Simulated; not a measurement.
Computed properties of Si2MoN4

Si2MoN4:
```cif
data_Mo2N8Si4
_chemical_formula_sum 'Mo2 N8 Si4'
_space_group_name_H-M_alt 'P63/mmc'
_space_group_IT_number 194
_space_group_name_Hall '-P 6c 2c'
_cell_length_a 2.88715
_cell_length_b 2.88715
_cell_length_c 20.82811
_cell_angle_alpha 90.000
_cell_angle_beta 90.000
_cell_angle_gamma 120.000
loop_
_atom_site_label
_atom_site_type_symbol
_atom_site_symmetry_multiplicity
_atom_site_Wyckoff_symbol
_atom_site_fract_x
_atom_site_fract_y
_atom_site_fract_z
_atom_site_occupancy
Mo1 Mo 2 c 0.33333 0.66667 0.25000 1
N1 N 4 f 0.66667 0.33333 0.19033 1
Si1 Si 4 f 0.66667 0.33333 0.10714 1
N2 N 4 e 0.00000 0.00000 0.08340 1
```

Space group P6_3/mmc (No. 194); conventional cell a = b = 2.887 Å, c = 20.828 Å, α = β = 90.00°, γ = 120.00°.

Method: r²SCAN+D4 in a plane-wave PAW code. Structure relaxed to zero pressure with the same functional. Other levels are named where they apply.

**Cell and energy**

| Item | Value |
|---|---|
| Volume per atom | 10.74 Å³ |
| Density | 4.60 g/cm³ |
| Formation energy from the elements (no fitted shifts) | -1.13 eV/atom |

**Electronic structure**

| Quantity | Result |
|---|---|
| Band gap | 1.84 eV (indirect) |
| Valence-band maximum | at Γ |
| Conduction-band minimum | on the H–K line, 6 % of the way from H (4 equivalent valleys) |
| Smallest direct gap on the standard path | 2.23 eV |
| Hole effective mass | 1.1, 1.1, 1.4 mₑ (principal values) |
| Hole effective mass with spin–orbit coupling | 1.1, 1.1, 1.4 mₑ (principal values) |
| HSE06 gap on the r²SCAN+D4 cell | 2.32 eV |
| Gap with spin–orbit coupling | 1.84 eV |

**Magnetism**

| Property | Value |
|---|---|
| Magnetic order | non-magnetic (starting moments vanished) |

**Charges**

| Quantity | Value |
|---|---|
| Bader charges | Mo +1.78, N -2.38 to -1.70, Si +3.18 e |

The start of the workflow was typed in or built on a structure type; neither database checked (COD, Materials Project) lists it. Its standing as an ambient phase is unchecked. The r²SCAN+D4 relaxation kept the symmetry of its start; its stability against distortions is not shown here. The workflow began spin-polarised and lost its moments. The references are the lowest solids computed at this level, not always the standard phases (solids in place of the gases). Spin–orbit coupling is left out wherever it is not named.

Potentials: the earlier of the program's two PAW sets. The files were generated under PBE; for other functionals the program regenerates the frozen cores, and for LDA and PBEsol the local potential too.
